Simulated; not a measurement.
An unnamed-code run. Input:

Unnamed-code input:
```yaml
crystal:
  lattice:
    - [-2.750075, 2.750075, 4.09724]
    - [2.750075, -2.750075, 4.09724]
    - [2.750075, 2.750075, -4.09724]
  atoms:
    - { symbol: Cs, position: [0.0, 0.0, 0.0] }
kpoints:
  mp_grid: { grid: [11, 11, 11] }
hamiltonian:
  xc: r2scan
  pseudopotentials: { kind: paw }
scf:
  occupations: { method: gaussian, width: 0.1 }
relax:
  f_tol: 0.01
  max_steps: 60
  cell: { stress_tol: 0.004 }
output: { eigenvalues: true }
```

Output (shortened):

```
Relaxation: its limit of steps is 60 (relax.max_steps)
Pseudopotentials: kind: paw
Pseudopotential: Cs, paw, valence charge 9
Functional definition: r2SCAN
Crystal: 1 atoms, lattice volume = 123.948 Å³
Basis set: ecut = 500 eV, 3127 PW (Γ), exchange–correlation on 180×180×180 points (64 copies of the dense FFT grid, shifted against one another)
Bands: 9, of which v1, the nominal top of the filled ones, is band 5 counted from 1 (4 counted from 0)
Symmetry: 16 space group operations
Space group: I4/mmm (ITA 139), of the structure as read, at distance tolerance 5.0e-5 Å
k-points: 126 of 1331
PAW frozen core: Cs, regenerated for the run's functional
Initial wavefunctions: pseudopotential atomic-orbital guess
Eigensolver: davidson
Functional: x = r2scan, c = r2scan; τ floored in thin density (d = 2e-4 eV/Å³)
all-band conjugate gradients solve this SCF's bands
SCF 1 converged in 7 iterations: F = -5685.925053 eV  dr2 = 5.39e-8
relax step   1: F+E_penalty+E_count = -5685.92505335 eV  Δ(F+E_penalty+E_count) = +0.000e0 eV  max|allowed force component| = 0.000e0 eV/Å  Δτ_max = 0.0000 Å  P = +0.003 GPa  Ω = 123.948 Å³  (7 SCF iters, dr2 threshold 1.00e-7 eV, accepted)
density extrapolation: transplant  |δρ|_rms = 2.529e-3 e/Å³  SAD shift = 4.139e-5 e/Å³
Crystal: 1 atoms, lattice volume = 123.962 Å³
Initial density: handed on by an earlier stage of this run
Initial wavefunctions: those handed on with the density
SCF 2 converged in 6 iterations: F = -5685.925055 eV  dr2 = 3.43e-11
relax step   2: F+E_penalty+E_count = -5685.92505524 eV  Δ(F+E_penalty+E_count) = -1.885e-6 eV  max|allowed force component| = 0.000e0 eV/Å  Δτ_max = 0.0000 Å  P = +0.003 GPa  Ω = 123.962 Å³  energy of the carried Pulay correction = -1.378e-8 eV  (6 SCF …
density extrapolation: transplant  |δρ|_rms = 2.528e-3 e/Å³  SAD shift = 2.659e-3 e/Å³
Crystal: 1 atoms, lattice volume = 124.747 Å³
Basis set: ecut = 500 eV, 3191 PW (Γ), exchange–correlation on 180×180×180 points (64 copies of the dense FFT grid, shifted against one another)
SCF 3 converged in 8 iterations: F = -5685.925121 eV  dr2 = 7.14e-11
relax step   3: F+E_penalty+E_count = -5685.92512086 eV  Δ(F+E_penalty+E_count) = -6.562e-5 eV  max|allowed force component| = 0.000e0 eV/Å  Δτ_max = 0.0000 Å  P = -0.008 GPa  Ω = 124.747 Å³  energy of the carried Pulay correction = -8.098e-7 eV  (8 SCF …
density extrapolation: transplant  |δρ|_rms = 2.521e-3 e/Å³  SAD shift = 5.398e-4 e/Å³
Crystal: 1 atoms, lattice volume = 124.816 Å³
SCF 4 converged in 6 iterations: F = -5685.925128 eV  dr2 = 1.13e-10
relax step   4: F+E_penalty+E_count = -5685.92512819 eV  Δ(F+E_penalty+E_count) = -7.330e-6 eV  max|allowed force component| = 0.000e0 eV/Å  Δτ_max = 0.0000 Å  P = -0.009 GPa  Ω = 124.816 Å³  energy of the carried Pulay correction = -8.896e-7 eV  (6 SCF …
density extrapolation: transplant  |δρ|_rms = 2.520e-3 e/Å³  SAD shift = 1.732e-3 e/Å³
Crystal: 1 atoms, lattice volume = 124.829 Å³
Basis set: ecut = 500 eV, 3175 PW (Γ), exchange–correlation on 180×180×180 points (64 copies of the dense FFT grid, shifted against one another)
SCF 5 converged in 8 iterations: F = -5685.925151 eV  dr2 = 3.10e-11
relax step   5: F+E_penalty+E_count = -5685.92515112 eV  Δ(F+E_penalty+E_count) = -2.293e-5 eV  max|allowed force component| = 0.000e0 eV/Å  Δτ_max = 0.0000 Å  P = -0.009 GPa  Ω = 124.829 Å³  energy of the carried Pulay correction = -9.593e-7 eV  (8 SCF …
density extrapolation: transplant  |δρ|_rms = 2.519e-3 e/Å³  SAD shift = 1.650e-3 e/Å³
Crystal: 1 atoms, lattice volume = 124.626 Å³
Basis set: ecut = 500 eV, 3135 PW (Γ), exchange–correlation on 180×180×180 points (64 copies of the dense FFT grid, shifted against one another)
SCF 6 converged in 8 iterations: F = -5685.925170 eV  dr2 = 6.43e-11
relax step   6: F+E_penalty+E_count = -5685.92517009 eV  Δ(F+E_penalty+E_count) = -1.896e-5 eV  max|allowed force component| = 0.000e0 eV/Å  Δτ_max = 0.0000 Å  P = -0.006 GPa  Ω = 124.626 Å³  energy of the carried Pulay correction = -8.276e-7 eV  (8 SCF …
density extrapolation: transplant  |δρ|_rms = 2.520e-3 e/Å³  SAD shift = 1.302e-3 e/Å³
Crystal: 1 atoms, lattice volume = 124.336 Å³
Basis set: ecut = 500 eV, 3143 PW (Γ), exchange–correlation on 180×180×180 points (64 copies of the dense FFT grid, shifted against one another)
SCF 7 converged in 8 iterations: F = -5685.925179 eV  dr2 = 1.71e-11
relax step   7: F+E_penalty+E_count = -5685.92517908 eV  Δ(F+E_penalty+E_count) = -8.992e-6 eV  max|allowed force component| = 0.000e0 eV/Å  Δτ_max = 0.0000 Å  P = -0.002 GPa  Ω = 124.336 Å³  energy of the carried Pulay correction = -6.050e-7 eV  (8 SCF …
density extrapolation: transplant  |δρ|_rms = 2.522e-3 e/Å³  SAD shift = 3.751e-4 e/Å³
Crystal: 1 atoms, lattice volume = 124.230 Å³
SCF 8 converged in 9 iterations: F = -5685.925180 eV  dr2 = 4.70e-14
relax step   8: F+E_penalty+E_count = -5685.92517986 eV  Δ(F+E_penalty+E_count) = -7.818e-7 eV  max|allowed force component| = 0.000e0 eV/Å  Δτ_max = 0.0000 Å  P =  0.000 GPa  Ω = 124.230 Å³  energy of the carried Pulay correction = -5.190e-7 eV  (9 SCF iters, accepted)
Crystal: 1 atoms, lattice volume = 124.230 Å³
Initial wavefunctions: pseudopotential atomic-orbital guess (no wavefunctions were taken with the density)
SCF 9 converged in 7 iterations: F = -5685.925179 eV  dr2 = 3.45e-14
relax step   9: F+E_penalty+E_count = -5685.92517881 eV  Δ(F+E_penalty+E_count) = +1.055e-6 eV  max|allowed force component| = 0.000e0 eV/Å  Δτ_max = 0.0000 Å  P =  0.000 GPa  Ω = 124.230 Å³  stress off target by 2.28e-4 GPa  SCF on the basis re-selected at …
SCF converged after 7 iterations
Stability not checked: this state was not tested for a lower state beside it, because too few of the mixer's solves of this state at the end of the SCF gave a …
Free energy (F): -5685.925179 eV
Harris-Foulkes:  -5685.925179 eV  (|F-HF|=9.09e-13)
Internal energy: -5685.919211 eV  (E = F + TS)
E sigma→0 (E₀):  -5685.922195 eV
Entropy (-TS):   -0.005967 eV (-5.967 meV/atom)
Fermi energy:    2.023265 eV
--- Per-component energies (eV) ---
  E_band       = -99.866475
  E_kinetic    = 140.732359
  E_local      = -407.190996  (includes V_loc(G=0)·N_el)
  E_nonlocal   = 29.262627
  E_hartree    = 142.930162
  E_xc         = -160.824201
  E_vxc        = -135.548167  (∫ρ·V_xc dr)
  E_paw        = -5093.303478  (= ΣΔE_a)
  E_vpaw       = -19.793410  (= ΣTr[D̂ρ^β])
  E_aug_tail   =  0.000000  (compensation charges beyond the density's cutoff)
  E_vtau       = 6.810788  (kinetic-family band-sum trace: ∫τ·v_τ [+ j·A + Jᵃ·Aᵃ] dr)
  E_ewald      = -337.575564
  E_core_change = 0.049879  (= ΣΔE_core)
  E_smearing   = -0.005967  (= −TS)
  E_closure    =  0.000000  (closes the sum)
  Σ components = -5685.925179   (vs F -5685.925179, Δ=0.00e0)
--- Forces (eV/Å), atoms counted from 1 ---
  atom   1  Cs     0.00000000     0.00000000     0.00000000
  max |Σ_I F_I| component: 0.0 eV/Å
--- Stress (GPa, compression-positive) ---
       -0.000228       0.000000       0.000000
        0.000000      -0.000228       0.000000
        0.000000       0.000000      -0.000103
  P = ⅓ Tr σ = -0.0002 GPa (-0.002 kbar)
  The stress holds the Pulay correction. Without it, at fixed plane waves, as pw.x and ABINIT print it: P = -0.0003 GPa
  The stress includes an estimate of the error left by incomplete SCF convergence (largest component  0.0000 GPa …
--- Band table (eV; the first three rows and the last of 126) ---
  k-point 0: bands = ["-22.8321", "-9.2225", "-9.2224", "-9.2224", "0.2885", "4.7013", "4.7013", "4.7088", "5.7966"]
  k-point 1: bands = ["-22.8316", "-9.2310", "-9.2255", "-9.2255", "0.4013", "4.4687", "4.7455", "4.7518", "5.5018"]
  k-point 2: bands = ["-22.8303", "-9.2533", "-9.2338", "-9.2336", "0.7266", "4.0330", "4.8452", "4.8864", "4.8896"]
  k-point 125: bands = ["-22.8259", "-9.3204", "-9.2649", "-9.2600", "2.3862", "3.1794", "3.3265", "5.7474", "5.8145"]
  band table: 9 of 9 bands, residual norms ≤ 1.0e-3 eV
--- Relaxed structure (8 steps of the walk, 8 accepted, 1 SCFs on fresh bases) ---
  F+E_penalty+E_count = -5685.92517881 eV   max|allowed force component| = 0.000e0 eV/Å   (the final SCF, on the basis selected at the relaxed cell)
to start a new deck from the relaxed geometry:
  cell:  # Å, volume = 124.2299 Å³
    - [-2.80273416156261, 2.80273416156261, 3.953687741925178]
    - [2.80273416156261, -2.80273416156261, 3.953687741925178]
    - [2.80273416156261, 2.80273416156261, -3.953687741925178]
  atoms:
    - { symbol: Cs, position: [0.0, 0.0, 0.0] }
```

Cost: about 2.5 core-minutes (a rough figure) on shared cores.

The first step of the workflow began from a Materials Project structure, measured or hypothetical; the Crystallography Open Database files this formula in space group No. 225, but the cells were not matched. It is not the phase usual at ambient conditions (space group No. 229). The cell lies within 0.08 Å of space group Fm-3m (fcc (Cu type)), so the lower symmetry may be a remainder of the relaxation. Symmetry was held in the r²SCAN relaxation; its stability against distortions is not shown here. Spin–orbit coupling is left out wherever it is not named.

Potentials: the later of the program's two PAW sets.

The unnamed code is a plane-wave DFT program.
